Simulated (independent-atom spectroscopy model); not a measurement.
Simulated ion backscattering from a thin film (Rutherford cross sections with L'Ecuyer screening, mean atomic weights, no energy loss or resonances); ideal resolution, and atoms about as light as the ion give no peak. Conditions: 0.3 MeV ¹H ions, scattering angle 165°.

Q: Which composition gives this spectrum?

| energy (keV) | relative intensity |
| --- | --- |
| 259.0 | 6.1 |
| 260.5 | 2.4 |
| 289.0 | 100.0 |

In this model the signal per atom, relative to the largest, is 0.0815 for the peak at 259.0, 0.0945 for the peak at 260.5, 1.00 for the peak at 289.0.

A. Al₂SiPd₂
B. Al₃Si₂Pd₂
C. Al₃SiPd₄
D. Al₄SiPd

A: C. Assignments: 259.0 Al, 260.5 Si, 289.0 Pd. Intensity over signal per atom gives Al 6.1/0.0815 ≈ 75, Si 2.4/0.0945 ≈ 25, Pd 100.0/1.00 ≈ 100, in the ratio 3 : 1 : 4.
